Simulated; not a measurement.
## What DFT gives for Ti2P

```
Ti P
1.0
     0.00000    2.84503    2.84503
     2.84503    0.00000    2.84503
     2.84503    2.84503    0.00000
Ti P
2 1
Cartesian
  1.4225 1.4225 1.4225
  4.2675 4.2675 4.2675
  0.0000 0.0000 0.0000
```

Single point with r2SCAN, no spin polarisation. Cutoff 500 eV, PAW datasets, 10×10×10 Γ-centred k mesh, fermi-dirac filling (width 0.1 eV).

**Charges.** Bader charges in e: Ti +1.09, P -2.17. In the mean Ti gives up most and P takes most.
**Electronic structure.** It is a metal, with about 1.2 states/eV a cell as the mean within 0.25 eV of the Fermi level, mostly Ti d (89 %).
**Stress.** The pressure is 9.2 GPa (compression positive), so with the atoms held at these fractions the cell would first expand.
**Formation energy.** -0.88 eV an atom against the elements' usual phases (free molecules for gases, crystals otherwise, with no correction for O₂ or N₂), so it is bound against them; other compounds may still compete. Relaxing would lower it.

Origin: a known structure type with other elements, at an estimated volume, so it need not be a known compound.

Run time: the run behind this (3 atoms in its input) took 36 s on one thread (processor not recorded). The program was a development build.
